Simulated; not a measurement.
Input:

Input:
```yaml
crystal:
  lattice:
    - [4.4338457083, 0.0, 0.0]
    - [-2.2169228541, 3.8398230198, 0.0]
    - [0.0, 0.0, 7.4933691489]
  atoms:
    - { symbol: N, position: [0.3333333333, 0.6666666667, 0.3234015507] }
    - { symbol: N, position: [0.6666666667, 0.3333333333, 0.6765984493] }
    - { symbol: N, position: [0.6666666667, 0.3333333333, 0.8234015507] }
    - { symbol: N, position: [0.3333333333, 0.6666666667, 0.1765984493] }
kpoints:
  mp_grid: { grid: [7, 7, 4] }
  band_path:
    path:
      - [[0.0, 0.0, 0.0], [0.5, 0.0, 0.0], [0.3333333333, 0.3333333333, 0.0], [0.0, 0.0, 0.0], [0.0, 0.0, 0.5], [0.5, 0.0, 0.5], [0.3333333333, 0.3333333333, 0.5], [0.0, 0.0, 0.5]]  # Γ-M-K-Γ-A-L-H-A
      - [[0.5, 0.0, 0.5], [0.5, 0.0, 0.0]]  # L-M
      - [[0.3333333333, 0.3333333333, 0.5], [0.3333333333, 0.3333333333, 0.0]]  # H-K
      - [VBM, CBM]
    npoints: 12
basis: { xc_grid: 2 }
hamiltonian:
  xc: pbesol
  pseudopotentials: { kind: paw }
scf:
  n_extra_bands: 8
  convergence: { dr2_threshold: 0.0000000001 }
  occupations: { method: fixed }
checkpoint: { write: static.run }
output:
  forces: true
  stress: true
  eigenvalues: true
  cutoff_correction: 700 eV
  dos:
    e_range: [-15.0, 12.0]
    de: 0.05
    nscf_kmesh: { grid: [11, 11, 6] }
    projected: { site_lists: { cell: [N] } }
```

Output (shortened):

```
Pseudopotential: N, paw, valence charge 5
Functional definition: PBEsol
Crystal: 4 atoms, lattice volume = 127.576 Å³
Basis set: ecut = 420 eV, 2515 PW (Γ), exchange–correlation on 60×60×108 points (8 copies of the dense FFT grid, shifted against one another)
Bands: 18, of which v1, the nominal top of the filled ones, is band 10 counted from 1 (9 counted from 0)
Symmetry: 24 space group operations
Space group: P63/mmc (ITA 194), of the structure as read, at distance tolerance 5.0e-5 Å
k-points: 24 of 196
SCF iter   1: F=—  HF=-1513.906814 eV  |F-HF|=—  |Δ(HF+E_count)|=         —  Δρ=6.64e-3  dr2=5.02e-2  ethr=1.77e-3  ⟨swp⟩=3.5  Hψ=1810  notcnv=0  defer=96
preconditioner: auto → Resta (q_TF=auto, 2.003 Å⁻¹)
SCF iter   2: F=—  HF=-1513.907681 eV  |F-HF|=—  |Δ(HF+E_count)|=   8.67e-4  Δρ=2.18e-3  dr2=5.04e-3  ethr=2.51e-4  ⟨swp⟩=3.0  Hψ=870  notcnv=0  defer=138
SCF iter   3: F=—  HF=-1513.910479 eV  |F-HF|=—  |Δ(HF+E_count)|=   2.80e-3  Δρ=6.12e-4  dr2=3.06e-4  ethr=2.52e-5  ⟨swp⟩=2.0  Hψ=601  notcnv=0  defer=142
SCF iter   4: F=—  HF=-1513.910601 eV  |F-HF|=—  |Δ(HF+E_count)|=   1.22e-4  Δρ=4.35e-5  dr2=1.16e-6  ethr=1.53e-6  ⟨swp⟩=2.3  Hψ=578  notcnv=0  defer=142
SCF iter   5: F=—  HF=-1513.910581 eV  |F-HF|=—  |Δ(HF+E_count)|=   1.98e-5  Δρ=1.00e-5  dr2=4.07e-8  ethr=5.79e-9  ⟨swp⟩=2.0  Hψ=602  notcnv=0  defer=91
SCF iter   6: F=—  HF=-1513.910581 eV  |F-HF|=—  |Δ(HF+E_count)|=   5.75e-8  Δρ=5.82e-7  dr2=1.84e-10  ethr=2.03e-10  ⟨swp⟩=2.4  Hψ=581  notcnv=0  defer=95
SCF iter   7: F=-1513.910581 eV  HF=-1513.910581 eV  |F-HF|=3.87e-12  |Δ(HF+E_count)|=  4.31e-10  Δρ=5.15e-8  dr2=2.08e-12  ethr=1.00e-12  ⟨swp⟩=10.8  Hψ=2366  notcnv=0
SCF 1 converged in 7 iterations: F = -1513.910581 eV  dr2 = 2.08e-12
NSCF: frozen V_eff on 28 k-points
NSCF: frozen V_eff on 28 k-points
NSCF: frozen V_eff on 28 k-points
NSCF: frozen V_eff on 28 k-points
NSCF: frozen V_eff on 8 k-points
NSCF: frozen V_eff on 6 k-points
NSCF: frozen V_eff on 6 k-points
NSCF: frozen V_eff on 6 k-points
NSCF: frozen V_eff on 124 k-points
NSCF: frozen V_eff on 64 k-points
SCF converged after 7 iterations
Free energy (F): -1513.910581 eV
Harris-Foulkes:  -1513.910581 eV  (|F-HF|=3.87e-12)
Internal energy: -1513.910581 eV  (E = F + TS)
E sigma→0 (E₀):  -1513.910581 eV
Estimated correction to a cutoff of 700 eV: -0.026661 eV
Fermi energy:    -6.784314 eV
--- Per-component energies (eV) ---
  E_band       = -237.080819
  E_kinetic    = 500.053851
  E_local      = -1698.926081  (includes V_loc(G=0)·N_el)
  E_nonlocal   = 192.728090
  E_hartree    = 567.299008
  E_xc         = -226.577626
  E_vxc        = -288.030633  (∫ρ·V_xc dr)
  E_paw        = -490.356465  (= ΣΔE_a)
  E_vpaw       = -77.504362  (= ΣTr[D̂ρ^β])
  E_aug_tail   = 0.000350  (compensation charges beyond the density's cutoff)
  E_ewald      = -358.244102
  E_core_change = 0.112395  (= ΣΔE_core)
  E_smearing   =  0.000000  (= −TS)
  E_closure    =  0.000000  (closes the sum)
  Σ components = -1513.910581   (vs F -1513.910581, Δ=0.00e0)
  [band-id]    e_kinetic+e_local+e_nonlocal+2·e_hartree+e_vxc+e_vpaw+e_augmentation_tail = -237.080770   (vs E_band -237.080819, Δ=4.86e-5)
--- Forces (eV/Å), atoms counted from 1 ---
  atom   1  N      0.00000000     0.00000000    -0.00003735
  atom   2  N      0.00000000     0.00000000     0.00003735
  atom   3  N      0.00000000     0.00000000    -0.00003735
  atom   4  N      0.00000000     0.00000000     0.00003735
  max |Σ_I F_I| component: 1.45e-19 eV/Å
--- Stress (GPa, compression-positive) ---
        0.030017       0.000000       0.000000
        0.000000       0.030017       0.000000
        0.000000       0.000000      -0.018419
  P = ⅓ Tr σ = 0.0139 GPa (0.139 kbar)
--- Band table (eV; the first three rows and the last of 24) ---
  k-point 0: bands = ["-24.9963", "-24.9852", "-10.5015", "-10.0804", "-8.4332", "-8.4332", "-8.3781", "-8.3781", "-7.4616", "-6.7843", "1.2053", "1.2053", "1.5368", "1.5368", "3.0381", "4.0232", "5.1972", "9.2874"]
  k-point 1: bands = ["-24.9946", "-24.9868", "-10.4489", "-10.1534", "-8.4253", "-8.4253", "-8.3861", "-8.3861", "-7.3517", "-6.8756", "1.2510", "1.2510", "1.4842", "1.4842", "3.0917", "3.6657", "5.9001", "8.8908"]
  k-point 2: bands = ["-24.9906", "-24.9906", "-10.3109", "-10.3109", "-8.4058", "-8.4058", "-8.4058", "-8.4058", "-7.1042", "-7.1042", "1.3649", "1.3649", "1.3649", "1.3649", "3.2839", "3.2839", "7.2570", "7.2570"]
  k-point 23: bands = ["-24.9836", "-24.9836", "-10.2605", "-10.2605", "-8.5319", "-8.5319", "-8.4907", "-8.4907", "-7.0295", "-7.0295", "1.0474", "1.0474", "1.1697", "1.1697", "5.1835", "5.1835", "5.8990", "5.8990"]
```

Cost: about 26 core-seconds (a rough figure) on shared cores.

Space group P6_3/mmc. The workflow started from a Materials Project entry (that database holds measured and hypothetical structures alike); the Crystallography Open Database copy checked does not list it. It is not the usual solid phase (space group No. 205). The PBEsol relaxation kept the symmetry of its start; its stability against distortions is not shown here. The substance is a gas or liquid at ambient conditions. A crystal of weakly bound molecules computed without a dispersion correction: the cell and the soft elastic constants depend strongly on that.

Potentials: the later of the program's two PAW sets.

The program is a plane-wave DFT code.
